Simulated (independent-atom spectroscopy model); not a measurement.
## Fe₂HgO₄: ion backscattering

Material: Fe₂HgO₄, density 7.052 g/cm³ (from a DFT-relaxed cell). Simulated ion backscattering from a thin film (Rutherford cross sections with L'Ecuyer screening, mean atomic weights, no energy loss or resonances); ideal resolution, and atoms about as light as the ion give no peak.

Input settings:

```yaml
task: "rbs"
elements: ["Fe", "Hg", "O"]
counts: [2, 1, 4]
density: 7.052   # g/cm^3
ion: "H"
ion_energy: 0.3   # MeV
scattering_angle: 150   # deg
```

Conditions: 0.3 MeV ¹H ions, scattering angle 150°.

```csv
energy (keV),assignment,relative intensity,kinematic factor,cross section (b/sr)
237.1,O,4.2,0.7903,1.05
280.5,Fe,22.1,0.9349,11.0
294.4,Hg,100.0,0.9814,99.9
```

**Question.** How do the shares of the listed intensity compare with the atomic fractions?

**Answer.** Hg: 79.2 % of the intensity, 14.3 % of the atoms; Fe: 17.5 % of the intensity, 28.6 % of the atoms; O: 3.3 % of the intensity, 57.1 % of the atoms. The Rutherford cross section grows roughly as Z².
